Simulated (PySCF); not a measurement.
# C4H5FO2 (SMILES C[C@H]1OC=C(F)O1): properties at several levels of theory

```tsv
quantity	value	level	conditions
dipole moment	1.50 D	HF/def2-TZVP, PySCF	[1]
dipole moment	1.31 D	PBE/def2-TZVP, PySCF	[1]
highest occupied level	-8.89 eV	HF/def2-TZVP, PySCF	[1]
highest occupied level	-4.59 eV	PBE/def2-TZVP, PySCF	[1]
mean static polarisability	49.3 bohr³	HF/def2-TZVP, PySCF	[1]
mean static polarisability	54.3 bohr³	PBE/def2-TZVP, PySCF	[1]
orbital gap	12.90 eV	HF/def2-TZVP, PySCF	[1]
orbital gap	4.56 eV	PBE/def2-TZVP, PySCF	[1]
```

[1] gas phase, geometry PBE-D3(BJ)/def2-SVP.

Each value carries the errors of the level beside it; levels differ from row to row.
